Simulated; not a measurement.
An unnamed-code run. Input:

Unnamed-code input:
```yaml
crystal:
  lattice:
    - [3.0942644115, 0.0, 0.0]
    - [-1.5471322057, 2.6797115863, 0.0]
    - [0.0, 0.0, 5.2999871204]
  atoms:
    - { symbol: Nb, position: [0.6666666667, 0.3333333333, 0.75] }
    - { symbol: Nb, position: [0.3333333333, 0.6666666667, 0.25] }
    - { symbol: C, position: [0.0, 0.0, 0.0] }
    - { symbol: C, position: [0.0, 0.0, 0.5] }
kpoints:
  mp_grid: { grid: [15, 15, 8] }
basis: { xc_grid: 2 }
hamiltonian:
  xc: pbesol
  pseudopotentials: { kind: paw }
scf:
  occupations: { method: gaussian, width: 0.05 }
relax:
  f_tol: 0.002
  max_steps: 60
  cell: { stress_tol: 0.03 }
output: { eigenvalues: true }
```

Output (shortened):

```
Relaxation: its limit of steps is 60 (relax.max_steps)
Pseudopotentials: kind: paw
Pseudopotential: Nb, paw, valence charge 13
Pseudopotential: C, paw, valence charge 4
Functional definition: PBEsol
Crystal: 4 atoms, lattice volume = 43.946 Å³
Basis set: ecut = 420 eV, 869 PW (Γ), exchange–correlation on 48×48×72 points (8 copies of the dense FFT grid, shifted against one another)
Bands: 21, of which v1, the nominal top of the filled ones, is band 17 counted from 1 (16 counted from 0)
Symmetry: 24 space group operations
Space group: P63/mmc (ITA 194), of the structure as read, at distance tolerance 3.5e-5 Å
k-points: 135 of 1800
PAW frozen core: Nb, regenerated for the run's functional, and the local potential with it
PAW frozen core: C, regenerated for the run's functional, and the local potential with it
Initial wavefunctions: pseudopotential atomic-orbital guess
Eigensolver: davidson
Functional: x = pbesol(κ = 0.804, μ = 0.12345679012345678), c = pbesol(β = 0.046)
all-band conjugate gradients solve this SCF's bands
SCF 1 converged in 6 iterations: F = -9486.382287 eV  dr2 = 8.08e-10
relax step   1: F+E_penalty+E_count = -9486.38228662 eV  Δ(F+E_penalty+E_count) = +0.000e0 eV  max|allowed force component| = 1.665e-16 eV/Å  Δτ_max = 0.0000 Å  P = +0.035 GPa  Ω = 43.946 Å³  (6 SCF iters, dr2 threshold 1.00e-7 eV, accepted)
density extrapolation: transplant  |δρ|_rms = 6.160e-2 e/Å³  SAD shift = 2.703e-4 e/Å³
Crystal: 4 atoms, lattice volume = 43.954 Å³
Initial density: handed on by an earlier stage of this run
Initial wavefunctions: those handed on with the density
SCF 2 converged in 6 iterations: F = -9486.382273 eV  dr2 = 2.57e-13
relax step   2: F+E_penalty+E_count = -9486.38227327 eV  Δ(F+E_penalty+E_count) = +1.335e-5 eV  max|allowed force component| = 7.401e-17 eV/Å  Δτ_max = 0.0000 Å  P = -0.021 GPa  Ω = 43.954 Å³  energy of the carried Pulay correction = -1.246e-5 eV  (6 SCF …
density extrapolation: transplant  |δρ|_rms = 6.159e-2 e/Å³  SAD shift = 1.574e-4 e/Å³
Crystal: 4 atoms, lattice volume = 43.951 Å³
SCF 3 converged in 6 iterations: F = -9486.382281 eV  dr2 = 6.28e-13
relax step   3: F+E_penalty+E_count = -9486.38228055 eV  Δ(F+E_penalty+E_count) = +6.078e-6 eV  max|allowed force component| = 1.295e-16 eV/Å  Δτ_max = 0.0000 Å  P = +0.003 GPa  Ω = 43.951 Å³  energy of the carried Pulay correction = -6.931e-6 eV  (6 SCF iters, accepted)
Crystal: 4 atoms, lattice volume = 43.951 Å³
Initial wavefunctions: pseudopotential atomic-orbital guess (no wavefunctions were taken with the density)
SCF 4 converged in 7 iterations: F = -9486.382288 eV  dr2 = 3.43e-15
relax step   4: F+E_penalty+E_count = -9486.38228786 eV  Δ(F+E_penalty+E_count) = -7.311e-6 eV  max|allowed force component| = 1.619e-16 eV/Å  Δτ_max = 0.0000 Å  P = +0.003 GPa  Ω = 43.951 Å³  stress off target by 4.05e-3 GPa  SCF on the basis re-selected at …
SCF converged after 7 iterations
Stability not checked: this state was not tested for a lower state beside it, because too few of the mixer's solves of this state at the end of the SCF gave a …
Free energy (F): -9486.382288 eV
Harris-Foulkes:  -9486.382288 eV  (|F-HF|=0.00e0)
Internal energy: -9486.380763 eV  (E = F + TS)
E sigma→0 (E₀):  -9486.381526 eV
Entropy (-TS):   -0.001525 eV (-0.381 meV/atom)
Fermi energy:    18.616045 eV
--- Per-component energies (eV) ---
  E_band       = -56.537197
  E_kinetic    = 971.455140
  E_local      = -1388.980335  (includes V_loc(G=0)·N_el)
  E_nonlocal   = 291.632152
  E_hartree    = 423.035860
  E_xc         = -448.058516
  E_vxc        = -548.575330  (∫ρ·V_xc dr)
  E_paw        = -6223.929541  (= ΣΔE_a)
  E_vpaw       = -228.140570  (= ΣTr[D̂ρ^β])
  E_aug_tail   = 0.000027  (compensation charges beyond the density's cutoff)
  E_ewald      = -3111.955168
  E_core_change = 0.419619  (= ΣΔE_core)
  E_smearing   = -0.001525  (= −TS)
  E_closure    = 0.000000  (closes the sum)
  Σ components = -9486.382288   (vs F -9486.382288, Δ=0.00e0)
--- Forces (eV/Å), atoms counted from 1 ---
  atom   1  Nb     0.00000000     0.00000000     0.00000000
  atom   2  Nb     0.00000000     0.00000000     0.00000000
  atom   3  C      0.00000000     0.00000000     0.00000000
  atom   4  C      0.00000000     0.00000000     0.00000000
  max |Σ_I F_I| component: 3.70e-17 eV/Å
--- Stress (GPa, compression-positive) ---
        0.002058       0.000000       0.000000
        0.000000       0.002058       0.000000
        0.000000       0.000000       0.004055
  P = ⅓ Tr σ = 0.0027 GPa (0.027 kbar)
  The stress holds the Pulay correction. Without it, at fixed plane waves, as pw.x and ABINIT print it: P = -0.2304 GPa
  The stress includes an estimate of the error left by incomplete SCF convergence (largest component 0.0000 GPa).
--- Band table (eV; the first three rows and the last of 135) ---
  k-point 0: bands = ["-36.5738", "-36.4772", "-13.1859", "-12.3632", "-12.3482", "-12.3482", "-12.2834", "-12.2834", "5.4294", "9.4043", "11.1542", "14.8285", "14.8285", "16.7233", "16.7233", "17.1416", "18.1129", "18.1129", "19.0103", "19.0103", "19.8685"]
  k-point 1: bands = ["-36.5702", "-36.4809", "-13.1565", "-12.3966", "-12.3457", "-12.3457", "-12.2858", "-12.2858", "5.5291", "9.0308", "11.5501", "14.8407", "14.8407", "16.4374", "16.4374", "16.8085", "18.4861", "18.4861", "19.1362", "19.1362", "20.0945"]
  k-point 2: bands = ["-36.5598", "-36.4915", "-13.0718", "-12.4907", "-12.3387", "-12.3387", "-12.2929", "-12.2929", "5.8201", "8.3220", "12.3337", "14.8900", "14.8900", "15.9583", "15.9583", "16.0444", "19.1961", "19.1961", "19.4782", "19.4782", "20.5629"]
  k-point 134: bands = ["-36.4202", "-36.4202", "-12.9478", "-12.9478", "-12.9002", "-12.9002", "-12.4690", "-12.4690", "8.1638", "8.1638", "12.4603", "12.4603", "14.7470", "14.7470", "15.5741", "15.5741", "19.3206", "19.3206", "20.7507", "20.7507", "23.6865"]…
  band table: 21 of 21 bands, residual norms ≤ 1.0e-3 eV
--- Relaxed structure (3 steps of the walk, 2 accepted, 1 SCFs on fresh bases) ---
  F+E_penalty+E_count = -9486.38228786 eV   max|allowed force component| = 1.619e-16 eV/Å   (the final SCF, on the basis selected at the relaxed cell)
to start a new deck from the relaxed geometry:
  cell:  # Å, volume = 43.9507 Å³
    - [3.094474085108915, -2.886953578754251e-11, 0.0]
    - [-1.547237042529456, 2.6798931690713643, 0.0]
    - [0.0, 0.0, 5.299819396422836]
  atoms:
    - { symbol: Nb, position: [0.6666666666666669, 0.3333333333333333, 0.7500000000000002] }
    - { symbol: Nb, position: [0.33333333333333337, 0.6666666666666669, 0.25000000000000006] }
    - { symbol: C, position: [0.0, 0.0, 0.0] }
    - { symbol: C, position: [0.0, 0.0, 0.5000000000000001] }
```

Cost: roughly 40 core-seconds on shared cores.

Space group P6_3/mmc (NiAs type). The first step of the workflow began from a Materials Project structure, measured or hypothetical; the Crystallography Open Database copy checked does not list it. It is not the phase usual at ambient conditions (space group No. 225). Symmetry was held in the PBEsol relaxation; its stability against distortions is not shown here. No spin polarisation was allowed. Spin–orbit coupling is left out wherever it is not named.

Potentials: the later of the program's two PAW sets.

The unnamed code is a plane-wave DFT program.
